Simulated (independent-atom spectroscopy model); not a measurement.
# X-ray reflectivity of W / TiSi₂ / Si

Simulated: specular X-ray reflectivity by Parratt recursion with Névot-Croce roughness and Henke factors; no beam divergence or background; θ is the grazing angle of incidence, not 2θ. Photon energy 17479.3 eV; layers from the top.

| layer | density (g/cm³) | thickness (nm) | roughness of its top (nm) |
| --- | --- | --- | --- |
| W | 17.37 | 13.6 | 0.41 |
| TiSi₂ | 3.44 | 21.6 | 0.75 |
| Si | 2.33 | substrate | 0.37 |

(θ (°), log₁₀ R): (0.060, -0.02), (0.070, -0.02), (0.080, -0.03), (0.090, -0.03), (0.100, -0.04), (0.110, -0.04), (0.120, -0.04), (0.130, -0.05), (0.140, -0.06), (0.150, -0.06), (0.160, -0.07), (0.170, -0.08), (0.180, -0.09), (0.190, -0.10), (0.200, -0.11), (0.210, -0.13), (0.220, -0.15), (0.230, -0.19), (0.240, -0.24), (0.250, -0.33), (0.260, -0.47), (0.270, -0.70), (0.280, -1.05), (0.290, -1.40), (0.300, -1.35), (0.310, -1.17), (0.320, -1.10), (0.330, -1.13), (0.340, -1.23), (0.350, -1.37), (0.360, -1.55), (0.370, -1.80), (0.380, -2.14), (0.390, -2.42), (0.400, -2.26), (0.410, -2.03), (0.420, -1.91), (0.430, -1.88), (0.440, -1.88), (0.450, -1.91), (0.460, -1.96), (0.470, -2.07), (0.480, -2.24), (0.490, -2.51), (0.500, -2.80), (0.510, -2.92), (0.520, -2.86), (0.530, -2.77), (0.540, -2.70), (0.550, -2.61), (0.560, -2.52), (0.570, -2.48), (0.580, -2.50), (0.590, -2.59), (0.600, -2.73), (0.610, -2.88), (0.620, -3.00), (0.630, -3.13), (0.640, -3.28), (0.650, -3.43)

The reflectivity stays below one half from 0.25° on. Away from its ends the grid shows 3 minima deeper than 0.02 in log₁₀ R, and log₁₀ R is -3.4 at 0.65°.
